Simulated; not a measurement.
## Ac2S (antifluorite structure)

Level of theory: DFT, PBEsol, scalar-relativistic, no spin polarisation; plane waves to 600 eV with PAW datasets, 8×8×8 k-mesh, Gaussian smearing of 0.05 eV. The datasets are the program's generated set soft_2.

```xyz
3
Lattice="0.0000 3.6162 3.6162 3.6162 0.0000 3.6162 3.6162 3.6162 0.0000" Properties=species:S:1:pos:R:3 pbc="T T T"
Ac    1.8081    1.8081    1.8081
Ac    5.4243    5.4243    5.4243
S     0.0000    0.0000    0.0000
```

The cell came from substitution into a structure type; whether the compound takes it is for experiment to say.

The cell has space group Fm-3m (read at 0.01 Å). In it the stress is 0.01, 0.01, 0.01, 0.00, 0.00, 0.00 GPa and the largest force component 0.000 eV/Å. Each change below starts from this cell, without further relaxation. Stress is in GPa, positive in compression, in the order xx, yy, zz, yz, xz, xy; energies are counted from the cell above and are free energies with the smearing's entropy, which match forces and stress in a metal.

Question: What happens when atom 2 (Ac) is moved by 0.20 Å along y?

Answer: The energy changes by 109.5 meV per cell, and the force on it along the shift is -1.110 eV/Å (−F/u = 5.55 eV/Å²). Stress: 0.13, 0.90, 0.13, 0.00, 0.88, 0.00.
```tsv
atom	Fx (eV/Å)	Fy	Fz
Ac1	0.000	0.813	0.000
Ac2	0.000	-1.110	0.000
S3	0.000	0.298	0.000
```
In a harmonic crystal the energy would rise by −½F·u = ½ × 5.55 × 0.20² eV = 111.0 meV, which matches.

Question: What stress follows from an engineering strain of 2 % in xy, atoms carried along?

Answer: 0.03, 0.03, 0.04, 0.00, 0.00, 0.04 GPa; the energy changes by -0.3 meV per cell.
| atom | Fx (eV/Å) | Fy | Fz |
| --- | --- | --- | --- |
| Ac1 | 0.000 | 0.000 | -0.044 |
| Ac2 | 0.000 | 0.000 | 0.044 |
| S3 | 0.000 | 0.000 | 0.000 |

These numbers lack spin–orbit coupling.

Timing: 3 timed runs behind this (PBEsol single point; inputs of 3 atoms) took 15 to 23 s of wall time each, on 4 threads (processor not recorded). The program was a development build.
